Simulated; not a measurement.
The energy that a pulse needs to warm a small volume, and the thermal time constant, scale with heat capacity per volume.

sapphire serves as the reference. A cube of 20 nm edge is warmed by 50 K from 300 K, with the heat capacity held at its 300 K value. All rows have a gap.

Where the numbers come from: C_V, highest phonon, zero-point energy, vibrational entropy: LDA, harmonic phonons over the whole zone; volume per atom: LDA, relaxed cell.

Runs started from generated or typed cells of the structure named: sapphire; HfO2. Over 15 meV/atom above the lowest phase of their formula at hand: ZrO2 (17 meV/atom, r²SCAN), HfO2 (48 meV/atom, r²SCAN). Known as high-temperature phases, here as static cells: HfO2. Spin–orbit coupling is left out unless named.

Working rules: share of the Dulong–Petit value = C_V/24.94; C per volume = C_V/(0.6022 V); energy = C per volume × edge³ × ΔT, with 1 nm³ = 10⁻²¹ cm³.

| crystal | C_V at 300 K (J/(K·mol of atoms)) | V (Å³/atom) | highest phonon (cm⁻¹) | zero-point energy (meV/atom) | vibrational entropy at 300 K (J/(K·mol of atoms)) | share of 3R (%) | C per volume (J/(K·cm³)) | energy (fJ) |
|---|---|---|---|---|---|---|---|---|
| HfSiO4 (I4₁/amd) | 16.7 | 10.50 | 1121 | 88 | 15.3 | 67 | 2.641 | 1.1 |
| ZrO2 (Pca2₁) | 18.7 | 10.96 | 795 | 71 | 16.8 | (withheld) | (withheld) | (withheld) |
| sapphire (α-Al2O3), reference | 15.8 | 8.32 | 898 | 93 | 10.3 | 63 | 3.154 | 1.3 |
| HfO2 (P4₂/nmc) | 18.9 | 10.64 | 729 | 68 | 20.3 | (withheld) | (withheld) | (withheld) |
| α-quartz SiO2 | 14.9 | 12.23 | 1233 | 104 | 14.3 | 60 | 2.023 | 0.81 |

Question: Complete the blanks.

Answer: 
- ZrO2: share of 3R: 100 × 18.7/24.94 = 75 %; heat capacity per volume: 18.7/(0.6022 × 10.96) = 2.833 J/(K·cm³); energy: 2.833 × 20³ × 50 × 10⁻⁶ = 1.1 fJ.
- HfO2: share of 3R: 100 × 18.9/24.94 = 76 %; heat capacity per volume: 18.9/(0.6022 × 10.64) = 2.950 J/(K·cm³); energy: 2.950 × 20³ × 50 × 10⁻⁶ = 1.2 fJ.

By heat capacity per volume (lowest first): α-quartz SiO2 (2.023 ± 0.11), HfSiO4 (2.641 ± 0.14) ≈ ZrO2 (2.833 ± 0.15) ≈ HfO2 (2.950 ± 0.16) ≈ sapphire (3.154 ± 0.17). The ± follows from allowances picked for this note (C_V 2 %, volume per atom 4 %, 3 % for the model), carried to first order and added in quadrature; ≈ joins neighbours closer than their two ± added in quadrature. At the edge of that rule, so that a last digit could turn the call: HfSiO4 and ZrO2. 3 of the 4 others clearly beat the reference on this figure.

Constant-volume harmonic values; C_P is higher, by little in stiff crystals and by several percent in soft ones. Where several phases of a formula are at hand, those over 0.1 eV/atom above the lowest were not drawn (by r²SCAN where it compared them, else by the largest value; a layered or molecular lowest phase counts only with a dispersion term); other phases could lie lower still. Rows are perfect crystals in the structures named, stable or not; films, defects and interfaces will differ. Rows were sampled with a lean to familiar crystals, related or not, whatever their agreement with measurement; tables with many equal figures were not kept. Limits of the draw: crystals with a gap; no unfamiliar magnets, and cubic perovskites only if shown or known to be stable. As a rule kept out of such tables: 4f compounds, open-shell compounds run without a Hubbard term, cells found unstable in the tests at hand, cells close to a higher symmetry, and runs set to a pressure or over 12 % in volume from the crystal's fullest run.
